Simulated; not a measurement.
## Y₂Be₂N and its competing phases

Level of theory: DFT PBE, scalar-relativistic, plane waves, PAW. All cells share a 420 eV cutoff and Γ-centred k meshes spaced at most about 0.3 Å⁻¹ (about 0.25 or finer for metals, 2π included). No spin polarisation.

The zero of energy is the elements' standard structures at the same level (N₂ as a molecule); no fitted shifts are applied.

These are static total energies at zero pressure. A magnetic state wasn't ruled out in cells without spin, among them Y2Be2N P-3m1.

The competitors are the elements and 3 reference phases of this chemical system (from databases or known types: Be3N2, YBe13, YN), relaxed at the same level; other known phases may be missing.

The candidate was reached from: random cell.

```
CELL_PARAMETERS angstrom
3.51024 0.00000 0.00000
-1.75512 3.03995 0.00000
0.00000 0.00000 7.99551
ATOMIC_POSITIONS crystal
Y 0.00000 0.00000 0.78308
Y 0.00000 0.00000 0.21692
Be 0.33333 0.66667 0.46695
Be 0.66667 0.33333 0.53305
N 0.00000 0.00000 0.50000
```

Task: Is it stable, and against what?

Result: Not stable. Its formation energy is -0.023 eV/atom. The lowest competing mixture at this composition is this:

```csv
phase,space group,source,share of atoms,ΔE_f (eV/atom)
Y,-,element,0.1692,0.000
YBe13,Fm-3c (No. 226),Materials Project,0.4308,-0.186
YN,Fm-3m (No. 225),textbook type,0.4000,-1.699
```

The mixture lies at -0.760 eV/atom, and the candidate lies 0.74 eV/atom above it. The candidate matches no cell in the subsets of the Crystallography Open Database and the Materials Project at hand. A phase this far over the hull is unlikely to be made.
